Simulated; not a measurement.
Is this TaF₄ stable against decomposition?

Theory: DFT PBE, scalar-relativistic, plane waves, PAW. Settings: cutoff 420 eV, Γ-centred meshes spaced at most about 0.3 Å⁻¹, and about 0.25 Å⁻¹ or finer for metals (2π included), Gaussian smearing. No spin polarisation.

The zero of energy is the elements' standard structures at the same level (F₂ as a molecule); no fitted shifts are applied.

Temperature and zero-point effects are left out. No dispersion correction is applied, so the spacing and binding between layers, chains or molecules are poorly described (TaF5 C2/m). These runs have no spin–orbit coupling, which can matter for Ta. In TaF4 F-43m an odd number of electrons in the primitive cell allows no gap without spin; a larger cell or a magnetic state could open one. A magnetic state wasn't ruled out in cells without spin, among them TaF4 F-43m.

The competitors are the elements and 2 reference phases of this chemical system (from databases or known types: TaF3, TaF5), relaxed at the same level; other known phases may be missing.

The candidate was reached from: random cell.

```
Ta F
1.0
     0.00000    3.03209    3.03209
     3.03209    0.00000    3.03209
     3.03209    3.03209    0.00000
Ta F
1 4
Direct
  0.50000 0.50000 0.50000
  0.12504 0.12504 0.62489
  0.62489 0.12504 0.12504
  0.12504 0.12504 0.12504
  0.12504 0.62489 0.12504
```

The lowest competing mixture at this composition:

| phase | space group | source | share of atoms | ΔE_f (eV/atom) |
| --- | --- | --- | --- | --- |
| Ta | - | element | 0.0400 | -0.0011 |
| TaF5 | C2/m (No. 12) | Materials Project | 0.9600 | -3.235 |

The lowest database cell of Ta (-0.0011) lies slightly below the reference, hence the non-zero entry.

Q: What are the hull's energy here, the candidate's formation energy and its margin?

A: The hull lies at -3.106 eV/atom, the weighted sum of the last column. The candidate has -0.755 eV/atom, which is 2.35 eV/atom above it. The candidate matches no cell in the subsets of the Crystallography Open Database and the Materials Project at hand. A phase this far over the hull is unlikely to be made.
